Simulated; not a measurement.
According to DFT-r²SCAN with PAW potentials, Ga in the orthorhombic phase (Cmcm; Pearson symbol oS40) relaxes to a = 10.532 Å, b = 13.541 Å, c = 5.122 Å.

Electronic character: metallic (no gap). Gap from r²SCAN with spin–orbit coupling: none (metallic).

The bulk modulus is 61.2 GPa.

The workflow started from a Materials Project entry (that database holds measured and hypothetical structures alike); the Crystallography Open Database files this formula in space group No. 63, but the cells were not matched. It is not the phase usual at ambient conditions (space group No. 64). Symmetry was held in the r²SCAN relaxation; its stability against distortions is not shown here. Axis ratios of metals converge slowly with the k-mesh, so a and c are less sure than the volume. Spin–orbit coupling is left out wherever it is not named.

Potentials: the earlier of the program's two PAW sets. The files were generated under PBE; for other functionals the program regenerates the frozen cores, and for LDA and PBEsol the local potential too.
